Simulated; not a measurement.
Here is the system:

TlBr:
```cif
data_BrTl
_chemical_formula_sum 'Tl1 Br1'
_space_group_name_H-M_alt 'Pm-3m'
_space_group_IT_number 221
_space_group_name_Hall '-P 4 2 3'
_cell_length_a 3.99635
_cell_length_b 3.99635
_cell_length_c 3.99635
_cell_angle_alpha 90.000
_cell_angle_beta 90.000
_cell_angle_gamma 90.000
loop_
_atom_site_label
_atom_site_type_symbol
_atom_site_symmetry_multiplicity
_atom_site_Wyckoff_symbol
_atom_site_fract_x
_atom_site_fract_y
_atom_site_fract_z
_atom_site_occupancy
Tl1 Tl 1 a 0.00000 0.00000 0.00000 1
Br1 Br 1 b 0.50000 0.50000 0.50000 1
```

This is the r²SCAN-relaxed structure.

Task: All from r²SCAN in a plane-wave PAW code, unless another level is named. Predict the hole effective mass.

Result: 0.30, 0.48, 0.48 mₑ (principal values).

Task: Next, the formation energy from the elements (no fitted shifts)?

Result: -0.97 eV/atom.

Task: And the band gap?

Result: 2.33 eV (direct).

Task: Give the weight of the valence-edge state by species (Voronoi cells).

Result: Br 67 %, Tl 33 %.

Task: Next, the weight of the conduction-edge state by species (Voronoi cells)?

Result: Tl 70 %, Br 30 %.

The cell was relaxed with r²SCAN under the symmetry of its start. The references are the lowest solids computed at this level, not always the standard phases. Spin–orbit coupling is left out wherever it is not named.

Potentials: the later of the program's two PAW sets.
